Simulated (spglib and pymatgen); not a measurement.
## NiH structure problem

```yaml
crystal:
  lattice:
    - [0.00000, 1.83867, 1.83867]
    - [1.83867, 0.00000, 1.83867]
    - [1.83867, 1.83867, 0.00000]
  atoms:
    - { symbol: Ni, position: [0.00000, 0.00000, 0.00000] }
    - { symbol: H, position: [0.50000, 0.50000, 0.50000] }
```

**Question.** Give the reciprocal lattice vectors (with 2π) and the volume of the Brillouin zone.

**Answer.** rows in 1/Å:
```
-1.7086   1.7086   1.7086
 1.7086  -1.7086   1.7086
 1.7086   1.7086  -1.7086
```

Zone volume 19.95 Å⁻³.

**Question.** How many irreducible k-points remain of a Γ-centred 10×10×10 mesh, with time reversal?

**Answer.** 47 of 1000.

Structure: Materials Project mp-24719, relaxed with DFT. Worked out with spglib and pymatgen to 0.01 Å.
